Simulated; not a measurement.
Input:

Input:
```yaml
crystal:
  lattice:
    - [0.0, 2.0937045101, 2.0937045101]
    - [2.0937045101, 0.0, 2.0937045101]
    - [2.0937045101, 2.0937045101, 0.0]
  atoms:
    - { symbol: V, position: [0.0, 0.0, 0.0] }
    - { symbol: H, position: [0.75, 0.75, 0.75] }
    - { symbol: H, position: [0.25, 0.25, 0.25] }
kpoints:
  mp_grid: { grid: [17, 17, 17] }
hamiltonian:
  xc: r2scan
  pseudopotentials: { kind: paw }
scf:
  occupations: { method: gaussian, width: 0.05 }
relax:
  f_tol: 0.01
  max_steps: 60
  cell: { stress_tol: 0.03 }
output: { eigenvalues: true }
```

Output (shortened):

```
Pseudopotential: V, paw, valence charge 13
Pseudopotential: H, paw, valence charge 1
Functional definition: r2SCAN
Crystal: 3 atoms, lattice volume = 18.356 Å³
Basis set: ecut = 500 eV, 459 PW (Γ), exchange–correlation on 96×96×96 points (64 copies of the dense FFT grid, shifted against one another)
Bands: 12, of which v1, the nominal top of the filled ones, is band 8 counted from 1 (7 counted from 0)
Symmetry: 48 space group operations
Space group: Fm-3m (ITA 225), of the structure as read, at distance tolerance 2.6e-5 Å
k-points: 165 of 4913
SCF iter   1: F=—  HF=-2949.624122 eV  |F-HF|=—  |Δ(HF+E_count)|=         —  Δρ=1.17e-2  dr2=1.53e-2  dr2_τ=3.44e-2  ethr=1.77e-3  ⟨swp⟩=3.9  Hψ=9425  notcnv=0
preconditioner: auto → none
SCF iter   2: F=—  HF=-2949.664527 eV  |F-HF|=—  |Δ(HF+E_count)|=   4.04e-2  Δρ=3.99e-3  dr2=1.92e-3  dr2_τ=1.30e-4  ethr=1.02e-4  ⟨swp⟩=2.5  Hψ=4950  notcnv=0  defer=59
SCF iter   3: F=—  HF=-2949.664955 eV  |F-HF|=—  |Δ(HF+E_count)|=   4.29e-4  Δρ=1.87e-3  dr2=4.05e-4  dr2_τ=4.36e-5  ethr=1.28e-5  ⟨swp⟩=1.0  Hψ=1921  notcnv=0  defer=59
SCF iter   4: F=—  HF=-2949.665284 eV  |F-HF|=—  |Δ(HF+E_count)|=   3.29e-4  Δρ=1.84e-4  dr2=3.96e-6  dr2_τ=3.10e-7  ethr=2.70e-6  ⟨swp⟩=2.1  Hψ=2408  notcnv=0  defer=59
SCF iter   5: F=—  HF=-2949.665289 eV  |F-HF|=—  |Δ(HF+E_count)|=   5.22e-6  Δρ=3.03e-5  dr2=8.93e-8  dr2_τ=4.67e-9  ethr=2.64e-8  ⟨swp⟩=2.0  Hψ=2463  notcnv=0  defer=59
SCF iter   6: F=-2949.665290 eV  HF=-2949.665290 eV  |F-HF|=2.20e-9  |Δ(HF+E_count)|=   4.83e-8  Δρ=4.06e-6  dr2=2.35e-9  dr2_τ=1.10e-10  ethr=5.95e-10  ⟨swp⟩=3.4  Hψ=7651  notcnv=0
SCF 1 converged in 6 iterations: F = -2949.665290 eV  dr2 = 2.35e-9
relax step   1: F+E_penalty+E_count = -2949.66528954 eV  Δ(F+E_penalty+E_count) = +0.000e0 eV  max|allowed force component| = 6.264e-19 eV/Å  Δτ_max = 0.0000 Å  P = -0.011 GPa  Ω = 18.356 Å³  (6 SCF iters, dr2 threshold 1.00e-7 eV, accepted)
Crystal: 3 atoms, lattice volume = 18.356 Å³
iter 1 solved again at ethr=1.12e-10 eV; its pass at ethr=3.10e-3 eV (dr2=1.68e-8 eV) is discarded
SCF iter   1: F=—  HF=-2949.665290 eV  |F-HF|=—  |Δ(HF+E_count)|=         —  Δρ=4.06e-6  dr2=2.35e-9  dr2_τ=1.10e-10  ethr=1.12e-10  ⟨swp⟩=3.8  Hψ=16322  notcnv=0
preconditioner: auto → none
SCF iter   2: F=—  HF=-2949.665290 eV  |F-HF|=—  |Δ(HF+E_count)|=   2.00e-9  Δρ=2.13e-6  dr2=5.70e-10  dr2_τ=2.50e-11  ethr=1.56e-11  ⟨swp⟩=2.0  Hψ=2568  notcnv=0
SCF iter   3: F=—  HF=-2949.665290 eV  |F-HF|=—  |Δ(HF+E_count)|=  9.36e-10  Δρ=1.33e-6  dr2=2.63e-10  dr2_τ=1.02e-11  ethr=3.80e-12  ⟨swp⟩=2.3  Hψ=2769  notcnv=0
SCF iter   4: F=-2949.665290 eV  HF=-2949.665290 eV  |F-HF|=4.09e-12  |Δ(HF+E_count)|=  4.40e-10  Δρ=1.09e-7  dr2=9.42e-13  dr2_τ=6.33e-14  ethr=1.00e-12  ⟨swp⟩=3.9  Hψ=8064  notcnv=0
SCF 2 converged in 4 iterations: F = -2949.665290 eV  dr2 = 9.42e-13
relax step   2: F+E_penalty+E_count = -2949.66528954 eV  Δ(F+E_penalty+E_count) = -1.203e-9 eV  max|allowed force component| = 8.674e-19 eV/Å  Δτ_max = 0.0000 Å  P = -0.011 GPa  Ω = 18.356 Å³  stress off target by 1.08e-2 GPa  SCF on the basis re-selected at …
basis re-selected at this cell: Δ(F+E_penalty+E_count) = -1.203e-9 eV, ΔP =  0.000 GPa vs the last step
the relaxation is at rest under the 48 symmetry operations that the run kept from its start: a minimum is not shown …
SCF converged after 4 iterations
Stability not checked: this state was not tested for a lower state beside it, because too few of the mixer's solves of this state at the end of the SCF gave a …
Free energy (F): -2949.665290 eV
Harris-Foulkes:  -2949.665290 eV  (|F-HF|=4.09e-12)
Internal energy: -2949.663441 eV  (E = F + TS)
E sigma→0 (E₀):  -2949.664366 eV
Entropy (-TS):   -0.001848 eV (-0.616 meV/atom)
Fermi energy:    14.094781 eV
--- Per-component energies (eV) ---
  E_band       = -195.920285
  E_kinetic    = 367.890460
  E_local      = -1048.160214  (includes V_loc(G=0)·N_el)
  E_nonlocal   = -42.315472
  E_hartree    = 466.326536
  E_xc         = -146.444262
  E_vxc        = -212.145559  (∫ρ·V_xc dr)
  E_paw        = -1123.218789  (= ΣΔE_a)
  E_vpaw       = -207.473684  (= ΣTr[D̂ρ^β])
  E_aug_tail   = -0.000834  (compensation charges beyond the density's cutoff)
  E_vtau       = 13.631956  (kinetic-family band-sum trace: ∫τ·v_τ [+ j·A + Jᵃ·Aᵃ] dr)
  E_ewald      = -1423.475086
  E_core_change = -0.265781  (= ΣΔE_core)
  E_smearing   = -0.001848  (= −TS)
  E_closure    =  0.000000  (closes the sum)
  Σ components = -2949.665290   (vs F -2949.665290, Δ=0.00e0)
  [band-id]    e_kinetic+e_local+e_nonlocal+2·e_hartree+e_vxc+e_vpaw+e_augmentation_tail+e_vtau = -195.920275   (vs E_band -195.920285, Δ=9.50e-6)
--- Forces (eV/Å), atoms counted from 1 ---
  atom   1  V      0.00000000     0.00000000     0.00000000
  atom   2  H      0.00000000     0.00000000     0.00000000
  atom   3  H      0.00000000     0.00000000     0.00000000
  max |Σ_I F_I| component: 0.0 eV/Å
--- Stress (GPa, compression-positive) ---
       -0.010753       0.000000       0.000000
        0.000000      -0.010753       0.000000
        0.000000       0.000000      -0.010753
  P = ⅓ Tr σ = -0.0108 GPa (-0.108 kbar)
--- Band table (eV; the first three rows and the last of 165) ---
  k-point 0: bands = ["-53.1565", "-25.6777", "-25.6777", "-25.6777", "1.6608", "13.0509", "13.0509", "13.0509", "14.8966", "14.8966", "14.9853", "31.1312"]
  k-point 1: bands = ["-53.1544", "-25.6924", "-25.6795", "-25.6795", "1.7599", "12.4635", "13.0898", "13.0898", "14.8744", "14.8744", "15.6292", "29.9712"]
  k-point 2: bands = ["-53.1483", "-25.7341", "-25.6847", "-25.6847", "2.0506", "11.4825", "13.1929", "13.1929", "14.8246", "14.8246", "16.7600", "28.2831"]
  k-point 164: bands = ["-53.0731", "-25.9681", "-25.9398", "-25.8187", "7.3233", "7.3396", "11.2174", "14.4654", "15.8386", "17.5428", "18.0687", "21.1860"]
--- Relaxed structure (1 steps of the walk, 1 accepted, 1 SCFs on fresh bases) ---
  F+E_penalty+E_count = -2949.66528954 eV   max|allowed force component| = 8.674e-19 eV/Å   (the final SCF, on the basis selected at the relaxed cell)
  cell:  # Å, volume = 18.3559 Å³
    - [0.0, 2.0937045101, 2.0937045101]
    - [2.0937045101, 0.0, 2.0937045101]
    - [2.0937045101, 2.0937045101, 0.0]
  atoms:
    - { symbol: V, position: [0.0, 0.0, 0.0] }
    - { symbol: H, position: [0.75, 0.75, 0.75] }
    - { symbol: H, position: [0.25, 0.25, 0.25] }
```

Cost: around 15 core-seconds (rough) on shared cores.

The first step of the workflow began from a Materials Project structure, measured or hypothetical; the Crystallography Open Database files this formula in space group No. 225, but the cells were not matched. Its standing as an ambient phase is unchecked. The cell was relaxed with r²SCAN under the symmetry of its start; whether a distortion lowers the energy is not shown. The run is not spin-polarised.

Potentials: the later of the program's two PAW sets.

The program is a plane-wave DFT code.
